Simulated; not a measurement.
## Is this Ti2C5 stable against decomposition?

All numbers below come from an electronic-structure code, DFT PBE, scalar-relativistic, plane waves, PAW. All cells share a 420 eV cutoff and Γ-centred k meshes spaced about 0.3 Å⁻¹ or finer (0.25 for metals, 2π included). No spin polarisation.

Energies over the elements count from the elements' standard structures at the same level, with no fitted energy shifts.

These are static total energies at zero pressure. The reference form of C is held partly by dispersion forces, which this level lacks.

The competitors are the elements and 4 reference phases of this chemical system (from databases or known types: Ti2C, Ti3C2, Ti8C5, TiC), relaxed at the same level; other known phases may be missing.

The candidate was reached from: a cell proposed by chemical analogy.

```
Ti C
1.0
     2.69782    0.00000    0.00000
    -1.34891    2.33638    0.00000
     0.00000    0.00000   10.63103
Ti C
2 5
Direct
  0.33333 0.66667 0.12241
  0.66667 0.33333 0.87759
  0.00000 0.00000 0.30366
  0.66667 0.33333 0.30001
  0.00000 0.00000 0.69634
  0.33333 0.66667 0.69999
  0.00000 0.00000 0.00000
```

The lowest competing mixture at this composition:

| phase | space group | source | share of atoms | ΔE_f (eV/atom) |
| --- | --- | --- | --- | --- |
| C | - | element | 0.4286 | -0.0002 |
| TiC | Fm-3m (No. 225) | textbook type | 0.5714 | -0.831 |

The lowest database cell of C (-0.0002) lies slightly below the reference, hence the non-zero entry.

Task: What are the hull's energy here, the candidate's formation energy and its margin?

Result: The hull lies at -0.475 eV/atom, the weighted sum of the last column. The candidate has 0.166 eV/atom, which is 0.64 eV/atom above it. The candidate matches no cell in the subsets of the Crystallography Open Database and the Materials Project at hand. The margin is far too high for a likely synthesis. It holds C–C nets (shortest 1.56 Å).
